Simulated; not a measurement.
Ga2Cu:
```cif
data_CuGa2
_chemical_formula_sum 'Ga2 Cu1'
_space_group_name_H-M_alt 'P4/mmm'
_space_group_IT_number 123
_space_group_name_Hall '-P 4 2'
_cell_length_a 2.85635
_cell_length_b 2.85635
_cell_length_c 5.85356
_cell_angle_alpha 90.000
_cell_angle_beta 90.000
_cell_angle_gamma 90.000
loop_
_atom_site_label
_atom_site_type_symbol
_atom_site_symmetry_multiplicity
_atom_site_Wyckoff_symbol
_atom_site_fract_x
_atom_site_fract_y
_atom_site_fract_z
_atom_site_occupancy
Ga1 Ga 2 h 0.50000 0.50000 0.28381 1
Cu1 Cu 1 a 0.00000 0.00000 0.00000 1
```

Relaxed at zero pressure with plane-wave PAW PBE.

Problem. The volume is lowered by 3 % and shape and atoms relax at that volume. What pressure results, and how do the axes share the change?

Solution. 2.5 GPa; a -1.1 %, b -1.1 %, c -0.8 %; the energy rises by 4 meV/atom.

Problem. Give the new structure.

Solution. 
Space group P4/mmm (No. 123); a = b = 2.824 Å, c = 5.809 Å, α = β = γ = 90.00°

```json
[
 {"atom": "Ga", "site": "2h", "symmetry": "4mm", "x": "0.5000", "y": "0.5000", "z": "0.2848"},
 {"atom": "Cu", "site": "1a", "symmetry": "4/mmm", "x": "0.0000", "y": "0.0000", "z": "0.0000"}
]
```

The phase is kept; no other phase was compared at this pressure.

The workflow started from an entry of the Crystallography Open Database (COD). Whether it is the stable phase at ambient conditions was not checked. The PBE relaxation kept the symmetry of its start; its stability against distortions is not shown here. The run is not spin-polarised. Axis ratios of metals converge slowly with the k-mesh, so a and c are less sure than the volume.

Potentials: the later of the program's two PAW sets.
